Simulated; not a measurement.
Au:
```
CELL_PARAMETERS angstrom
      4.41390     0.00000     0.00000
     -2.20695     3.82255     0.00000
      0.00000     0.00000    26.00000
ATOMIC_POSITIONS crystal
  Au 0.33333 0.66667 0.50000
  Au 0.66667 0.33333 0.50000
```
The layer is periodic in x and y and isolated along z.

Relaxed with r²SCAN+D4. Special points in fractions of this cell's reciprocal vectors: Γ (0.000, 0.000, 0.000); M (0.500, 0.000, 0.000); K (0.333, 0.333, 0.000).

Q: List the band energies nearest the Fermi level at these points for plane-wave PAW r²SCAN+D4.

A: In eV from the Fermi level; about four levels below and three above (degenerate sets whole), none deeper than 8.9 eV; … stands for higher levels left out; points with the same levels are listed once.

```tsv
k	below	above
Γ	-2.74 -1.71 -1.71 -1.63	2.55 …
M	-2.12 -1.40 -1.22 -0.44	0.32 5.00 …
K	-1.27 -0.27 -0.05 -0.05	2.28 …
```

Space group P6/mmm (flat honeycomb). The layer was typed in or built on a layer type; whether it exists free-standing was not checked. It is flat by the symmetry kept. The r²SCAN+D4 relaxation kept the symmetry of its start; whether a distortion lowers the energy is not shown. The pairwise dispersion correction was not fitted to metals. Spin–orbit coupling is left out wherever it is not named.

Potentials: the later of the program's two PAW sets.
